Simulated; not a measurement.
Here is the system:

InGaP₂:
```cif
data_GaInP2
_chemical_formula_sum 'In1 Ga1 P2'
_space_group_name_H-M_alt 'P 1'
_space_group_IT_number 1
_cell_length_a 6.95509
_cell_length_b 6.95509
_cell_length_c 6.95509
_cell_angle_alpha 33.416
_cell_angle_beta 33.416
_cell_angle_gamma 33.416
loop_
_space_group_symop_operation_xyz
  'x, y, z'
loop_
_atom_site_label
_atom_site_type_symbol
_atom_site_fract_x
_atom_site_fract_y
_atom_site_fract_z
_atom_site_occupancy
In1 In 0.49930 0.49930 0.49930 1
Ga1 Ga 0.99995 0.99995 0.99995 1
P1 P 0.88063 0.88063 0.88063 1
P2 P 0.37014 0.37014 0.37014 1
```

This is the PBEsol-relaxed structure.

**Question.** All from the unnamed program at the PBEsol level (PAW), unless another level is named. Estimate the magnitude of the largest static χ(2) component.

**Answer.** Roughly 350 pm/V (zzz, with z along the threefold axis); the numerical uncertainty is sizeable.

**Question.** Next, the electronic dielectric constant ε∞ (DFPT)?

**Answer.** 11.3 (xx = yy), 11.3 (zz).

**Question.** Next, the Born charges (a third of the trace)?

**Answer.** In +2.40, Ga +2.30, P -2.41 to -2.28 e.

Space group R3m. The first step of the workflow began from a Materials Project structure, measured or hypothetical; the Crystallography Open Database copy checked does not list it. With In and Ga taken as one species the cell has the higher symmetry F-43m, so it may be an ordered model of a mixed-site phase. Whether it is the stable phase at ambient conditions was not checked. Symmetry was held in the PBEsol relaxation; of distortions, only those at the zone centre were tested. Scalar-relativistic: spin–orbit coupling is off unless named, which matters more the heavier the elements.

Potentials: the later of the program's two PAW sets.
